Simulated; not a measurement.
Input and command of a plane-wave DFT calculation:

```yaml
crystal:
  lattice:
    - [4.7650105444, 0.0, 0.0]
    - [0.0, 4.7650105444, 0.0]
    - [0.0, 0.0, 6.8597813155]
  atoms:
    - { symbol: Sr, position: [0.0, 0.0, 0.0] }
    - { symbol: Sr, position: [0.5, 0.5, 0.5] }
    - { symbol: Al, position: [0.0, 0.5, 0.203] }
    - { symbol: Al, position: [0.0, 0.5, 0.703] }
    - { symbol: Al, position: [0.5, 0.0, 0.297] }
    - { symbol: Al, position: [0.5, 0.0, 0.797] }
basis:
  ecutwfc: 420
kpoints:
  mp_grid: { grid: [4, 4, 4] }
hamiltonian:
  xc: pbe
scf:
  occupations: { method: gaussian, width: 0.1 }
  lower_state_search: "off"
output:
  forces: true
  stress: true
  eigenvalues: true
```

```bash
dft run input.yaml --threads 1 --pin off --max-ram 2560MiB --backend cpu --events-out ev --progress --plain --runs-dir out
```

Processor: Intel(R) Xeon(R) Platinum 8488C (Sapphire Rapids), 1 thread, on a host shared with other jobs.

**Question.** Estimate time, memory and problem size.

**Answer.** About 4.2 s on 1 thread of Intel(R) Xeon(R) Platinum 8488C (Sapphire Rapids) (shared host), peak memory 0.4 GiB. It solves 22 bands at 18 k points (the mesh reduced by the symmetry that the task leaves, which can be less than the crystal's) with about 3015 plane waves, in 6 SCF iterations.
